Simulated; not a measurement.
Mo2CH2O2 as a free-standing sheet: computed properties

Mo2CH2O2:
```xyz
7
Lattice="2.9285 0.0000 0.0000 -1.4643 2.5362 0.0000 0.0000 0.0000 41.0000" Properties=species:S:1:pos:R:3 pbc="T T F"
H      0.0000     1.6908    16.7965
O      0.0000     1.6908    17.7655
Mo     1.4643     0.8454    19.2084
C      0.0000     0.0000    20.5000
Mo     0.0000     1.6908    21.7916
O      1.4643     0.8454    23.2345
H      1.4643     0.8454    24.2035
```
Free-standing layer in the xy plane with vacuum along z and no interaction between images.

Method: r²SCAN+D4 (plane waves, PAW). Lattice and atoms are relaxed at this level; other levels are named.

Structure:

- In-plane lattice: a = 2.929 Å
- Distance between the outermost nuclei: 7.41 Å

Electronic structure:

- Electronic character: metallic
- Work function: 1.98 eV
- Gap with spin–orbit coupling: none

Space group P-3m1 (M2XT2 MXene (fcc sites)-type). The layer was typed in or built on a layer type; whether it exists free-standing was not checked. Symmetry was held in the r²SCAN+D4 relaxation; its stability against distortions is not shown here. No spin polarisation was allowed. No Hubbard U is applied. Scalar-relativistic: spin–orbit coupling is off unless named, which matters more the heavier the elements.

Potentials: the later of the program's two PAW sets.
